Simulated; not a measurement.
## RbCdF$_{3}$: an elastic constant from a strain scan

Computed with DFT PBEsol, scalar-relativistic, plane waves, PAW. The runs took a 420 eV cutoff, a Γ-centred 6×6×6 mesh and Gaussian smearing (0.05 eV). No spin polarisation. Energies are free energies at this smearing, counted from the undisturbed cell; pressure is positive in compression.

Zero of the scan (as given, not relaxed at this level; it stands at -0.6 GPa, and it needn't be the usual structure):

```
CELL_PARAMETERS angstrom
4.42498 0.00000 0.00000
0.00000 4.42498 0.00000
0.00000 0.00000 4.42498
ATOMIC_POSITIONS crystal
Rb 0.00000 0.00000 0.00000
Cd 0.50000 0.50000 0.50000
F 0.00000 0.50000 0.50000
F 0.50000 0.00000 0.50000
F 0.50000 0.50000 0.00000
```

The cell is strained by ε times the Voigt pattern (1, 0, 0, 0, 0, 0) (xx, yy, zz, yz, xz, xy; engineering shear) with fractional coordinates fixed. The cell holds 5 atoms in V0 = 86.64 Å³. The stress column is τ = (1/V0) dE/dε, got from the stress tensor σ (compression positive) at each point as −det(1 + εP) σ : P(1 + εP)⁻¹, with P the pattern as a tensor.

```
      ε  ΔE (meV/atom)  τ (GPa)
-0.1000         83.767  -19.601
-0.0750         40.897  -12.420
-0.0500         15.127   -6.878
-0.0250          2.569   -2.632
 0.0000          0.000    0.585
 0.0250          4.934    2.990
 0.0500         15.553    4.758
 0.0750         30.238    6.024
 0.0875         38.692    6.502
 0.1000              ?        ?
```

Task: Which combination of elastic constants does this scan measure, and how large is it?

Result: For small ε, τ = τ0 + Kε with K = pᵀCp, which for this pattern is C11 in the cubic axes. The parabola through τ at ε = -0.0250, 0 and 0.0250 has slope K = 112 GPa at zero. The energies per cell, E = NΔE, of the same two points give K = 2[E(ε₊)/ε₊ − E(ε₋)/ε₋]/[(ε₊ − ε₋)V0] = 111 GPa, in agreement.

Task: Predict the withheld row at ε = 0.1000 from the harmonic law, and compare.

Result: ΔE = V0(τ0 ε + Kε²/2)/N = 67.139 meV/atom and τ = 11.83 GPa. The calculation gives 47.770 meV/atom and 6.90 GPa: the energy lies 29 % below the harmonic value, as bonds soften when stretched.

Symmetry holds off the tilts and polar distortions that many cubic perovskites undergo.

Timing: 10 of the runs behind this (PBEsol single point; inputs of 5 atoms) took 2.4 to 5.1 s of wall time each (median 4.7 s), on one thread (processor not recorded). The program was a development build.
